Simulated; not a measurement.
One crystal and one scan (scan of one atom of the cell) at two levels, PBE (plane waves to 420 eV, PAW, scalar-relativistic) and r2SCAN (plane waves to 500 eV, PAW, scalar-relativistic), each from its own relaxed cell and on its own mesh. The cell shown is that of PBE.

Relaxed Mg2Si (antifluorite type, space group Fm-3m):

```xyz
3
Lattice="0.0000 3.1824 3.1824 3.1824 0.0000 3.1824 3.1824 3.1824 0.0000" Properties=species:S:1:pos:R:3 pbc="T T T"
Si     0.0000     0.0000     0.0000
Mg     1.5912     1.5912     1.5912
Mg     4.7736     4.7736     4.7736
```

In this cell atom 1 (Si, nearest neighbour Mg at 2.756 Å; its periodic images, 4.5 Å or more away, move with it) is moved by s along Cartesian [110], unit vector (0.707, 0.707, 0.000); all other atoms and the cell stay fixed.

E stands for the smeared free energy. Mg2Si was relaxed with its symmetry unable to fall. Both scans cover s from -0.550 to 0.550 Å.

ΔE (meV/cell), each from the undisplaced structure of its own level:

```csv
s (Å),PBE,r2SCAN
-0.550,873,946
-0.440,528,573
-0.330,283,308
-0.220,121,withheld
-0.110,30,32
0.000,0,0
0.110,30,32
0.220,121,withheld
0.330,283,308
0.440,528,573
0.550,873,946
```

**Question.** Estimate the r2SCAN value at -0.220 from the PBE value there and the ratio of the two levels in the two nearest given rows on that side of the minimum.

**Answer.** At -0.330 and -0.440 the ratio r2SCAN/PBE averages 1.087, which gives 1.087 × 121 = 132 meV/cell. The calculation gives 132 meV/cell, +9.1 % against PBE.

(A displaced cell: forces are minus the slopes of the energy, force constants its curvatures, and phonons follow from these.)
